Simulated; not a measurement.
# Computed properties of WN

WN:
```yaml
crystal:
  lattice:
    - [2.84993, 0.00000, 0.00000]
    - [-1.42497, 2.46811, 0.00000]
    - [0.00000, 0.00000, 2.89448]
  atoms:
    - { symbol: W, position: [0.00000, 0.00000, 0.00000] }
    - { symbol: N, position: [0.66667, 0.33333, 0.50000] }
```

Space group P-6m2 (No. 187); conventional cell a = b = 2.850 Å, c = 2.894 Å, α = β = 90.00°, γ = 120.00°.

Method: r²SCAN in a plane-wave PAW code. Geometry: relaxed at this level of theory. Other levels are named where they apply.

### Cell and energy

* **Volume per atom**: 10.18 Å³
* **Density**: 16.14 g/cm³
* **Formation energy from the elements (no fitted shifts)**: -151 meV/atom

### Electronic structure

- Electronic character = metallic (no gap)
- Density of states at the Fermi level = 0.50 states/eV per atom (mean over ±0.08 eV)

### Mechanics

* **Bulk modulus (Birch–Murnaghan fit)**: 399 GPa
* **Pressure derivative B′**: 4.4
* **Elastic constants (relaxed ions, GPa)**: C11 = 682, C12 = 201, C13 = 282, C33 = 721, C44 = 124
* **Mechanical stability**: stable (all eigenvalues of C positive)
* **Hill bulk and shear moduli**: 400 and 178 GPa
* **Young's modulus**: 464 GPa
* **Poisson's ratio**: 0.31
* **Debye temperature from the elastic constants**: 509 K

The cell is a constructed one: a structure type filled with these elements; the Crystallography Open Database files this formula in space group No. 187, but the cells were not matched. Whether it is the stable phase at ambient conditions was not checked. The r²SCAN relaxation kept the symmetry of its start; whether a distortion lowers the energy is not shown. No spin polarisation was allowed. With an odd number of electrons in the cell and no spin polarisation, the count alone makes it a metal. As this level gives no gap, shear constants depend on the k-mesh and smearing (Fermi–Dirac, 0.1 eV here). On the denser mesh and wider smearing of the elastic run this cell carries a stress of 0.3 GPa. The references are the lowest solids computed at this level, not always the standard phases (solids in place of the gases). Spin–orbit coupling is left out wherever it is not named.

Potentials: the later of the program's two PAW sets.
